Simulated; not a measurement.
**17O NMR of the central transition in LiVOF4**

Cell: a Materials Project structure (computed, not necessarily an observed phase), atoms as given.

```cif
data_LiVOF4
_symmetry_space_group_name_H-M 'P-1'
_symmetry_Int_Tables_number 2
_cell_length_a 5.4019
_cell_length_b 5.6969
_cell_length_c 7.0344
_cell_angle_alpha 104.481
_cell_angle_beta 96.259
_cell_angle_gamma 112.170
loop_
_atom_site_label
_atom_site_type_symbol
_atom_site_symmetry_multiplicity
_atom_site_Wyckoff_symbol
_atom_site_fract_x
_atom_site_fract_y
_atom_site_fract_z
Li Li 2 i 0.6676 0.3108 0.7473
V3 V 1 a 0.0000 0.0000 0.0000
V4 V 1 b 0.0000 0.0000 0.5000
O O 2 i 0.9166 0.0181 0.2467
F7 F 2 i 0.7661 0.1512 0.9408
F8 F 2 i 0.0367 0.6903 0.3882
F9 F 2 i 0.7165 0.6632 0.8913
F10 F 2 i 0.3690 0.1897 0.5169
```

One atom of each set is listed.

Level of theory: DFT, r2SCAN, plane waves and PAW, scalar-relativistic, 500 eV cutoff, Γ-centred 5×5×4 k-points, Fermi–Dirac smearing 0.02 eV.

17O has I = 5/2 and Q = -25.58 mb (Pyykkö 2018); at 9.4 T its Larmor frequency is ν₀ = 54.3 MHz. Only the quadrupole interaction is simulated: positions count from each site's isotropic chemical shift, and J coupling is left out, as are shift anisotropy and dipolar coupling, which fast spinning averages.

Simulated pattern of one O site (fast magic-angle spinning, Gaussian broadening 0.02 kHz):

| offset (kHz) | height |
| --- | --- |
| -0.3817 | 0 |
| -0.3720 | 1 |
| -0.3622 | 5 |
| -0.3524 | 8 |
| -0.3427 | 9 |
| -0.3329 | 9 |
| -0.3231 | 9 |
| -0.3134 | 9 |
| -0.3036 | 9 |
| -0.2938 | 10 |
| -0.2841 | 10 |
| -0.2743 | 14 |
| -0.2645 | 24 |
| -0.2548 | 36 |
| -0.2450 | 42 |
| -0.2353 | 48 |
| -0.2255 | 56 |
| -0.2157 | 73 |
| -0.2060 | 92 |
| -0.1962 | 90 |
| -0.1864 | 77 |
| -0.1767 | 70 |
| -0.1669 | 66 |
| -0.1571 | 65 |
| -0.1474 | 65 |
| -0.1376 | 66 |
| -0.1278 | 68 |
| -0.1181 | 72 |
| -0.1083 | 80 |
| -0.0985 | 94 |
| -0.0888 | 100 |
| -0.0790 | 89 |
| -0.0693 | 75 |
| -0.0595 | 66 |
| -0.0497 | 60 |
| -0.0400 | 55 |
| -0.0302 | 42 |
| -0.0204 | 20 |
| -0.0107 | 4 |
| -0.0009 | 0 |

(1) Which |C_Q| and η does the pattern imply?

Results:

(1) The pattern spans 0.340 kHz before broadening and its centre of gravity is at -0.148 kHz, which fixes P_Q; the places of the horns and steps fix η. That gives P_Q = 1.16 MHz, |C_Q| = 1.14 MHz and η = 0.33. The sign of C_Q can't be read from the pattern.

At O V_zz runs parallel to the line that joins its two neighbours (within 4°).

At this cell the r2SCAN pressure is -6 GPa, so with r2SCAN the cell would shrink if it were relaxed. The entry's cell may itself be off. The largest force is 0.6 eV/Å, so the atoms aren't at the calculated equilibrium and relaxing them would move these values.

The run behind this (14 atoms in its input) needed 1.9 min of wall time on one thread of Arm Neoverse V2. Command: `dft run input.yaml --threads 1 --pin off --max-ram 2560MiB --backend cpu --events-out ev --progress --plain --runs-dir out`. The host was shared with other jobs. The program was a development build.
